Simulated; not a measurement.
Input:

Input:
```yaml
crystal:
  lattice:
    - [-2.525308762, 2.525308762, 2.525308762]
    - [2.525308762, -2.525308762, 2.525308762]
    - [2.525308762, 2.525308762, -2.525308762]
  atoms:
    - { symbol: Ba, position: [0.0, 0.0, 0.0] }
kpoints:
  mp_grid: { grid: [11, 11, 11] }
  band_path:
    path:
      - [[0.0, 0.0, 0.0], [0.5, -0.5, 0.5], [0.0, 0.0, 0.5], [0.0, 0.0, 0.0], [0.25, 0.25, 0.25], [0.5, -0.5, 0.5]]  # Γ-H-N-Γ-P-H
      - [[0.25, 0.25, 0.25], [0.0, 0.0, 0.5]]  # P-N
    npoints: 18
hamiltonian:
  xc: r2scan
  dispersion: d4
  pseudopotentials: { kind: paw }
scf:
  n_extra_bands: 8
  convergence: { dr2_threshold: 0.0000000001 }
  occupations: { method: gaussian, width: 0.1 }
checkpoint: { write: metal.run }
output:
  forces: true
  stress: true
  eigenvalues: true
  cutoff_correction: 700 eV
  dos:
    e_range: [-15.0, 12.0]
    de: 0.05
    nscf_kmesh: { grid: [17, 17, 17] }
    projected: { site_lists: { cell: [Ba] } }
```

Output (shortened):

```
Pseudopotential: Ba, paw, valence charge 10
Functional definition: r2SCAN
Crystal: 1 atoms, lattice volume = 64.417 Å³
Basis set: ecut = 500 eV, 1601 PW (Γ), exchange–correlation on 128×128×128 points (64 copies of the dense FFT grid, shifted against one another)
Bands: 13, of which v1, the nominal top of the filled ones, is band 5 counted from 1 (4 counted from 0)
Symmetry: 48 space group operations
Space group: Im-3m (ITA 229), of the structure as read, at distance tolerance 4.0e-5 Å
k-points: 56 of 1331
SCF iter   1: F=—  HF=-5964.463145 eV  |F-HF|=—  |Δ(HF+E_count)|=         —  Δρ=2.91e-3  dr2=1.03e-2  dr2_τ=1.08e-3  ethr=1.77e-3  ⟨swp⟩=7.9  Hψ=6565  notcnv=0  defer=22
preconditioner: auto → none
SCF iter   2: F=—  HF=-5964.507496 eV  |F-HF|=—  |Δ(HF+E_count)|=   4.44e-2  Δρ=1.20e-3  dr2=9.69e-4  dr2_τ=1.64e-4  ethr=1.03e-4  ⟨swp⟩=2.0  Hψ=1690  notcnv=0  defer=160
SCF iter   3: F=—  HF=-5964.507956 eV  |F-HF|=—  |Δ(HF+E_count)|=   4.60e-4  Δρ=4.80e-4  dr2=1.10e-4  dr2_τ=1.08e-5  ethr=9.69e-6  ⟨swp⟩=2.3  Hψ=907  notcnv=0  defer=160
SCF iter   4: F=—  HF=-5964.508117 eV  |F-HF|=—  |Δ(HF+E_count)|=   1.61e-4  Δρ=9.08e-5  dr2=4.87e-6  dr2_τ=2.58e-7  ethr=1.10e-6  ⟨swp⟩=2.0  Hψ=795  notcnv=0  defer=160
SCF iter   5: F=—  HF=-5964.508121 eV  |F-HF|=—  |Δ(HF+E_count)|=   4.25e-6  Δρ=1.05e-5  dr2=7.45e-8  dr2_τ=1.22e-9  ethr=4.87e-8  ⟨swp⟩=2.9  Hψ=860  notcnv=0  defer=160
SCF iter   6: F=—  HF=-5964.508121 eV  |F-HF|=—  |Δ(HF+E_count)|=   3.00e-7  Δρ=1.18e-6  dr2=1.02e-9  dr2_τ=3.09e-11  ethr=7.45e-10  ⟨swp⟩=2.1  Hψ=802  notcnv=0  defer=160
SCF iter   7: F=-5964.508121 eV  HF=-5964.508121 eV  |F-HF|=1.09e-11  |Δ(HF+E_count)|=   1.29e-9  Δρ=1.10e-7  dr2=8.99e-12  dr2_τ=7.64e-13  ethr=1.00e-12  ⟨swp⟩=10.4  Hψ=5281  notcnv=0
SCF 1 converged in 7 iterations: F = -5964.508121 eV  dr2 = 8.99e-12
NSCF: frozen V_eff on 110 k-points
NSCF: frozen V_eff on 165 k-points
SCF converged after 7 iterations
Free energy (F): -5964.508121 eV
Harris-Foulkes:  -5964.508121 eV  (|F-HF|=1.09e-11)
Internal energy: -5964.503411 eV  (E = F + TS)
E sigma→0 (E₀):  -5964.505766 eV
Entropy (-TS):   -0.004710 eV (-4.710 meV/atom)
Estimated correction to a cutoff of 700 eV: -0.000286 eV
Fermi energy:    5.724560 eV
--- Per-component energies (eV) ---
  E_band       = -91.985815
  E_kinetic    = 166.194786
  E_local      = -381.173813  (includes V_loc(G=0)·N_el)
  E_nonlocal   = 55.816151
  E_hartree    = 119.983769
  E_xc         = -154.978434
  E_vxc        = -144.678053  (∫ρ·V_xc dr)
  E_paw        = -5251.586617  (= ΣΔE_a)
  E_vpaw       = -35.304414  (= ΣTr[D̂ρ^β])
  E_aug_tail   = -0.000001  (compensation charges beyond the density's cutoff)
  E_vtau       = 7.191986  (kinetic-family band-sum trace: ∫τ·v_τ [+ j·A + Jᵃ·Aᵃ] dr)
  E_ewald      = -518.784795
  E_disp       = -0.044873  (pairwise vdW)
  E_core_change = 0.070416  (= ΣΔE_core)
  E_smearing   = -0.004710  (= −TS)
  E_closure    = 0.000000  (closes the sum)
  Σ components = -5964.508121   (vs F -5964.508121, Δ=0.00e0)
  [band-id]    e_kinetic+e_local+e_nonlocal+2·e_hartree+e_vxc+e_vpaw+e_augmentation_tail+e_vtau = -91.985820   (vs E_band -91.985815, Δ=-5.23e-6)
--- Forces (eV/Å), atoms counted from 1 ---
  atom   1  Ba     0.00000000     0.00000000     0.00000000
  max |Σ_I F_I| component: 0.0 eV/Å
--- Stress (GPa, compression-positive) ---
       -0.003615       0.000000       0.000000
        0.000000      -0.003615       0.000000
        0.000000       0.000000      -0.003615
  P = ⅓ Tr σ = -0.0036 GPa (-0.036 kbar)
--- Band table (eV; the first three rows and the last of 56) ---
  k-point 0: bands = ["-24.1870", "-8.7492", "-8.7492", "-8.7492", "2.8905", "7.8550", "7.8550", "7.8550", "9.1771", "9.1771", "11.1841", "11.1841", "11.1841"]
  k-point 1: bands = ["-24.1836", "-8.7868", "-8.7604", "-8.7496", "3.0480", "7.7098", "7.7532", "8.0043", "8.9374", "9.1420", "11.3291", "11.3891", "11.5878"]
  k-point 2: bands = ["-24.1745", "-8.8853", "-8.7902", "-8.7505", "3.4856", "7.3527", "7.3848", "8.4423", "8.8246", "9.1077", "11.6164", "11.8609", "12.2122"]
  k-point 55: bands = ["-24.1145", "-9.0495", "-9.0423", "-9.0423", "5.2013", "5.2058", "9.5940", "9.5940", "9.8395", "10.5707", "11.1949", "11.1949", "12.2838"]
```

Cost: roughly 30 core-seconds on shared cores.

Symmetry was held in the r²SCAN+D4 relaxation. The pairwise dispersion correction was not fitted to metals. Spin–orbit coupling is left out wherever it is not named.

Potentials: the later of the program's two PAW sets.

The program is a plane-wave DFT code.
